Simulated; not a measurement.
A trial cell of KDyI3, before relaxation:

```yaml
crystal:
  lattice:
    - [5.43613, 0.00000, 0.00000]
    - [0.00000, 5.43613, 0.00000]
    - [0.00000, 0.00000, 5.43613]
  atoms:
    - { symbol: K, position: [0.50000, 0.50000, 0.50000] }
    - { symbol: Dy, position: [0.00000, 0.00000, 0.00000] }
    - { symbol: I, position: [0.50000, 0.00000, 0.00000] }
    - { symbol: I, position: [0.00000, 0.50000, 0.00000] }
    - { symbol: I, position: [0.00000, 0.00000, 0.50000] }
```

The calculation used an electronic-structure code, DFT PBE, scalar-relativistic, plane waves, PAW, and for the lanthanide a 4f-in-core norm-conserving potential. Cutoff 630 eV, Gaussian smearing, Γ-centred meshes. Cell and atoms relax first on a coarse mesh and then on a finer one. In between, the cell is made exact in the group found at 0.06 Å. In metals the finer mesh still leaves noise of several meV/atom or more. The steps can't lower the symmetry of their start. No spin polarisation.

A guess keeps its type if space group and coordination stay and the shape of the cell changes little (axis ratios within about 15 %, angles within 6°); the volume may change.

Task: Does this structure survive the relaxation?

Result: It keeps its type: symmetry leaves only the cell edge free. The symmetry stays Pm-3m (No. 221). The end has the cubic perovskite type. The volume per atom grows by 37.6 %, from 32.1 to 44.2 Å³. The shortest distance goes from 2.72 Å (Dy–I) to 3.02 Å (Dy–I). Counting neighbours within 15 % of an atom's shortest distance, the start has Dy 6, I 2, K 12 and the end Dy 6, I 2, K 12.

The last run used a 6×6×6 mesh for its 5-atom cell and Gaussian smearing of 0.10 eV. These runs have no spin–orbit coupling, which can matter for I. An odd number of valence electrons (the lanthanide is held trivalent, its 4f shell in the core) allows no gap without spin; another valence of the lanthanide, a larger cell or a magnetic state could open one. The cell is a metal run without spin; a magnetic state may lie lower. A structure relaxed within its symmetry needn't be a true minimum.

The lanthanide is trivalent by construction, without f bands, f moments or other valences.

Wall times with 5 atoms in the input, where recorded: PBE single point, 24 s; PBE cell relaxation (2 runs), 3 to 3.1 min each. They ran on one thread of Intel Xeon at 2.5 GHz (Skylake/Cascade Lake). Launch command: `dft run input.yaml --threads 1 --pin off --max-ram 2560MiB --backend cpu --events-out ev --progress --plain --runs-dir out`. Each time covers all that its run computed. The hosts were shared, and the program was a development build.
